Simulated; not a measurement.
A starting guess for Mg2Si:

```xyz
6
Lattice="6.3503 0.0000 0.0000 0.0000 6.3503 0.0000 0.0000 0.0000 6.3503" Properties=species:S:1:pos:R:3 pbc="T T T"
Mg     4.7627     4.7627     4.7627
Mg     4.7627     1.5876     1.5876
Mg     1.5876     4.7627     1.5876
Mg     1.5876     1.5876     4.7627
Si     0.0000     0.0000     0.0000
Si     3.1752     3.1752     3.1752
```

Task: What pressure does PBEsol (plane waves, PAW) find here?

Result: -4.5 GPa.

Task: Cell and atoms are relaxed under the start's symmetry. What changes?

Result: The volume shrinks by 24.6 % and the energy changes by -189 meV/atom; space group Pn-3m. Structure at the end of this first relaxation, on a coarse k-mesh:
```xyz
6
Lattice="5.7795 0.0000 0.0000 0.0000 5.7795 0.0000 0.0000 0.0000 5.7795" Properties=species:S:1:pos:R:3 pbc="T T T"
Mg     4.3346     4.3346     4.3346
Mg     4.3346     1.4449     1.4449
Mg     1.4449     4.3346     1.4449
Mg     1.4449     1.4449     4.3346
Si     0.0000     0.0000     0.0000
Si     2.8898     2.8898     2.8898
```

A made-up cell: these elements were put on the sites of a structure type; neither database checked (COD, Materials Project) lists it. It is not the phase usual at ambient conditions (space group No. 225). The cell was relaxed with PBEsol under the symmetry of its start; its stability against distortions is not shown here.

Potentials: the later of the program's two PAW sets.
